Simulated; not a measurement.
Two states of CoCl2

```
Co Cl
1.0
     5.67892    0.00000    0.00000
     0.00000    5.67892    0.00000
     0.00000    0.00000    3.73305
Co Cl
2 4
Direct
  0.00000 0.00000 0.00000
  0.50000 0.50000 0.50000
  0.30400 0.30400 0.00000
  0.69600 0.69600 0.00000
  0.80400 0.19600 0.50000
  0.19600 0.80400 0.50000
```

Method: r2SCAN, with U_eff = 5.89 eV on Co d (all-electron-ortho-atomic projectors); PAW, plane waves to 500 eV, 4×4×6 Γ-centred mesh, fermi-dirac occupations (width 0.1 eV), atoms fixed.

State A: Co1 up, Co2 up (collinear spin). State B: Co1 up, Co2 down (collinear spin).

Q: Compare the two self-consistent states.

A: State B is lower by 4.2 meV an atom at zero smearing.

```tsv
state	free energy (meV/atom)	largest moment in a small sphere (μB)	net moment (μB/cell)	gap on mesh (eV)	pressure (GPa)	largest force (eV/Å)
A	4.2	2.76	6.00	4.21	3.0	0.05
B	0.0	2.75	0.00	4.42	2.8	0.05
```

Origin: a known structure type with other elements, at an estimated volume, so it need not be a known compound. Caveats: gaps of Fe, Co and Ni magnets come out low on these datasets.

Time and hardware: of two timed runs behind this (inputs of 6 atoms), the shorter took 51 s of wall time and the longer 68 s, on one thread (processor not recorded). The program was a development build.
